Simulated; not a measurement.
The relaxed structure here is a generated cell of TiAl: the first start was made by placing the elements on the sites of a structure type, and the end was not matched to a known phase here, so it may be hypothetical. Known forms of TiAl include space group No. 123.

One stationary structure of TiAl. Space group P6₃/mmc (No. 194). Computed with PBE (plane waves to 420 eV, PAW, scalar-relativistic).

```xyz
8
Lattice="2.8904 0.0000 0.0000 -1.4452 2.5031 0.0000 0.0000 0.0000 18.5734" Properties=species:S:1:pos:R:3 pbc="T T T"
Ti     0.0000     1.6688     2.3417
Ti     1.4452     0.8344    11.6284
Ti     1.4452     0.8344    16.2317
Ti     0.0000     1.6688     6.9450
Al     0.0000     0.0000     0.0000
Al     0.0000     0.0000     9.2867
Al     0.0000     1.6688    13.9301
Al     1.4452     0.8344     4.6434
```

For TiAl, the volume per atom is 16.80 Å³. The band gap comes out as no gap (metallic), the density of states at the Fermi level is about 1.3 states/eV/atom (0.05 eV Fermi–Dirac broadening, 18×18×3 k-mesh) and the shortest distances comes out as Al–Ti 2.84 Å; Ti–Ti 2.89 Å; Al–Al 2.89 Å. The k-mesh is 18×18×3.

No spin polarisation in the result. A magnetic state may lie lower.

The run could not lower the symmetry of its start; a shaken copy of this end point relaxes with PBE to P4/mmm (No. 123), 0.18 eV/atom lower.
